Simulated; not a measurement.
One crystal and one scan (scan of one atom of the cell) at two levels, PBE (plane waves to 420 eV, PAW, scalar-relativistic) and r2SCAN (plane waves to 500 eV, PAW, scalar-relativistic), each from its own relaxed cell and on its own mesh. The cell shown is that of PBE.

ZrN (rock salt)

```
ZrN
1.0
    0.00000     2.29761     2.29761
    2.29761     0.00000     2.29761
    2.29761     2.29761     0.00000
N Zr
1 1
Direct
  0.00000   0.00000   0.00000
  0.50000   0.50000   0.50000
```

In each cell atom 1 (N, nearest neighbour Zr at 2.298 Å; its periodic images, 3.2 Å or more away, move with it) moves by s·(-1.000, 0.000, 0.000) (towards the nearest neighbour), the rest being held.

The energy includes the smearing's −TS. The PAW data are the program's earlier set. ZrN is run without spin polarisation. ZrN was relaxed with its symmetry unable to fall. (PBE) Left out: 4 of 11 points, with atoms too close for the PAW data. (r2SCAN) Left out: 4 of 11 points, with atoms too close for the PAW data. With partly filled bands, energies and forces of such displacements shift with the k mesh and the smearing. Percentages come from the unrounded values. Both scans cover s from -0.414 to 0.414 Å.

Results of PBE:

* **Lattice constant a (Å)**: 4.595
* **Energy at s = 0.414 Å (meV/cell)**: 956
* **Force along the line at s = -0.414 Å (eV/Å)**: 5.128
* **Force constant k = d²E/ds² at s = 0 (finite differences) (eV/Å²)**: 9.89
* **Zone-centre optical wavenumber from k (cm⁻¹)**: 471
* **Symmetry of the curve**: even: the same for both signs
* **Shape of the curve**: a single well with its minimum at or next to zero displacement

Q: Estimate the r2SCAN values.

A: 
| quantity | r2SCAN | PBE − r2SCAN |
|---|---|---|
| Lattice constant a (Å) | 4.586 | +0.009 (+0.2 %) |
| Energy at s = 0.414 Å (meV/cell) | 993 | -37 (-3.7 %) |
| Force along the line at s = -0.414 Å (eV/Å) | 5.287 | -0.159 (-3.0 %) |
| Force constant k = d²E/ds² at s = 0 (finite differences) (eV/Å²) | 10.32 | -0.43 (-4.1 %) |
| Zone-centre optical wavenumber from k (cm⁻¹) | 481 | -10 (-2.1 %) |

PBE gives the lower value for: energy at s = 0.414 Å; force along the line at s = -0.414 Å; force constant k = d²E/ds² at s = 0; zone-centre optical wavenumber from k. They agree on: lattice constant a (within 0.2 %). Both give the same symmetry of the curve: even: the same for both signs.

(For displaced atoms, the force is minus the slope of the energy, and its curvature is a force constant, which sets phonon frequencies.)
